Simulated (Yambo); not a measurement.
Yambo run on ZnO (zinc blende, space group F-43m, No. 216). The wavefunctions are LDA (pw.x of Quantum ESPRESSO, ONCV potentials, scalar-relativistic) ones on a 6×6×6 mesh (13 occupied bands); a = b = c = 3.172 Å, α = β = γ = 60.00°.

Yambo input:

```
rim_cut
gw0
dyson
el_el_corr
HF_and_locXC
ppa
em1d
RandQpts= 1000000
RandGvec= 1 Ry
EXXRLvcs= 84 Ry
VXCRLvcs= 336 Ry
Chimod= "HARTREE"
% BndsRnXp
 5 | 40 |
%
NGsBlkXp= 10 Ry
% LongDrXp
 1.0 | 1.0 | 1.0 |
%
PPAPntXp= 27.2114 eV
% GbndRnge
 1 | 40 |
%
GTermKind= "BG"
DysSolver= "n"
ExtendOut
% QPkrange
 1 | 1 | 13 | 14 |
%
```

k points by index: 1 = Γ.

Resulting energies as the program prints them:

```
#    K-point    Band    Eo [eV]    E [eV]    E-Eo [eV]    Vxc [eV]    Vnlxc [eV]    Sc|Eo [eV]    Sc|E [eV]    dSc/dw|Eo [eV]    Re(Z)    Im(Z)
#
    1    13    0.000000    -0.960437    -0.960437    -25.14614    -31.11467    4.740939    5.008089    -7.567991    0.782398    -0.001241
    1    14    0.766164    1.511923    0.745759    -13.44408    -9.360410    -3.182938    -3.337912    -5.654191    0.827959    -0.001021
```
(The two width columns are left out.) Convergence of these settings isn't established.

Geometry relaxed with LDA.

This is not the ordinary phase of the substance.
